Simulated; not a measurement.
CuF (zinc blende, F-43m) at seven volumes, PBE in a plane-wave PAW code, scaled uniformly. One row is withheld.

```tsv
V (Å³/atom)	P (GPa)
13.191	7.30
13.626	4.43
14.061	2.03
14.496	0.01
14.931	-1.68
15.366	?
15.800	-4.28
```

Problem. Fit the shown pressures and predict the withheld one.

Solution. P = (3/2)B₀(x^(7/2) − x^(5/2))[1 + (3/4)(B′ − 4)(x − 1)] with x = (V₀/V)^(2/3). Least squares on the six rows gives V₀ = 14.499 Å³/atom, B₀ = 61.3 GPa, B′ = 4.86. At V = 15.366, x = 0.9620 and P = -3.09 GPa. The run itself gave -3.09 GPa.

The workflow started from an entry of the Crystallography Open Database (COD). Whether it is the stable phase at ambient conditions was not checked. The PBE relaxation kept the symmetry of its start; its stability against distortions is not shown here. The run is not spin-polarised. The volume moved by 51 % from the start of the relaxation. No Hubbard U is applied.

Potentials: the later of the program's two PAW sets.
